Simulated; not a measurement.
The relaxed structure here is a generated cell of Fe: the first start was made by placing the elements on the sites of a structure type, and the end was not matched to a known phase here, so it may be hypothetical. Known forms of Fe include space group No. 229.

The end point of a relaxation of Fe. Level of theory: PBEsol (plane waves to 420 eV, PAW, scalar-relativistic).

```
CELL_PARAMETERS angstrom
     -2.22583     2.22583     1.19728
      2.22583    -2.22583     1.19728
      2.22583     2.22583    -1.19728
ATOMIC_POSITIONS crystal
  Fe 0.75000 0.25000 0.50000
  Fe 0.00000 0.00000 0.00000
```

Question: Find the space group and the Wyckoff positions (tolerance 0.01 Å).

Answer: Space group I4₁/amd, origin choice 1 (No. 141); a = b = 4.452 Å, c = 2.395 Å, α = β = γ = 90.00°

```tsv
atom	site	symmetry	x	y	z
Fe	4a	-4m2	0.0000	0.0000	0.0000
```

This is the AFLOW prototype A_tI4_141_a (A5, as in Sn).

Question: Give the shortest distances between elements (the closest pairs, up to four, under 3.6 Å).

Answer: Fe–Fe 2.30 Å.

| Property | Result |
|---|---|
| Volume per atom | 11.86 Å³ |
| Band gap | zero (metallic) |
| Density of states at the Fermi level | about 1.3 states/eV/atom (0.05 eV Fermi–Dirac broadening, 22×22×22 k-mesh) |
| Magnetic moment | net 2.19 μB/atom, ferromagnetic |

Spin state reached: ferromagnetic (net 2.19 μB/atom), from parallel starting moments; other spin orders were not run from this start.

The run could not lose the symmetry of its start, so the end can be a saddle point.

All atoms sit on sites fixed by symmetry, so only the cell could relax.
